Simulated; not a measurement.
Mn₃CuN: computed property card

Mn3CuN:
```xyz
10
Lattice="3.7555 0.0000 0.0000 0.0000 5.2182 0.0000 0.0000 0.0000 5.3463" Properties=species:S:1:pos:R:3 pbc="T T T"
Mn     1.8777     1.3262     4.0538
Mn     1.8777     3.8920     4.0538
Mn     0.0000     0.0000     2.5445
Cu     0.0000     0.0000     5.3248
N      1.8777     0.0000     2.7352
Mn     1.8777     3.9353     1.3806
Mn     1.8777     1.2829     1.3806
Mn     0.0000     2.6091     5.2176
Cu     0.0000     2.6091     2.6516
N      1.8777     2.6091     0.0620
```
The run is spin-polarised; directions of the spins, atom by atom: ↑ ↑ ↑ 0 0 ↓ ↓ ↓ 0 0.

Space group Amm2 (No. 38); conventional cell a = 3.755 Å, b = 5.218 Å, c = 5.346 Å, α = β = γ = 90.00°.

Method: PBEsol in a plane-wave PAW code. Structure relaxed to zero pressure with the same functional. Other levels are named where they apply.

**Cell and energy**

| Property | Value |
|---|---|
| Volume per atom | 10.48 Å³ |
| Density | 7.68 g/cm³ |
| Formation energy from the elements (no fitted shifts) | -0.15 eV/atom |

**Electronic structure**

| Item | Value |
|---|---|
| Electronic character | metallic (no gap) |
| Density of states at the Fermi level | 1.0 states/eV per atom (mean over ±0.08 eV) |

**Magnetism**

| Quantity | Value |
|---|---|
| Magnetic order | antiferromagnetic |
| Net moment | 0.00 μB per atom |

The workflow started from a Materials Project entry (that database holds measured and hypothetical structures alike); the Crystallography Open Database copy checked does not list it. Whether it is the stable phase at ambient conditions was not checked. The PBEsol relaxation kept the symmetry of its start, as lowered by the spin order; its stability against distortions is not shown here. The final state is antiferromagnetic, chosen from 4 collinear starts compared on coarse meshes (ties went to the first, and starts can fall back to one state), not a proven ground state: real Mn₃CuN is a cubic antiperovskite that turns tetragonal and ferromagnetic on cooling, so this orthorhombic antiferromagnetic cell is a model state. No Hubbard U is applied. Point labels and valley counts follow the cell and symmetry of the run, lower than the named group. The references are the lowest solids computed at this level, not always the standard phases (solids in place of the gases).

Potentials: the later of the program's two PAW sets.
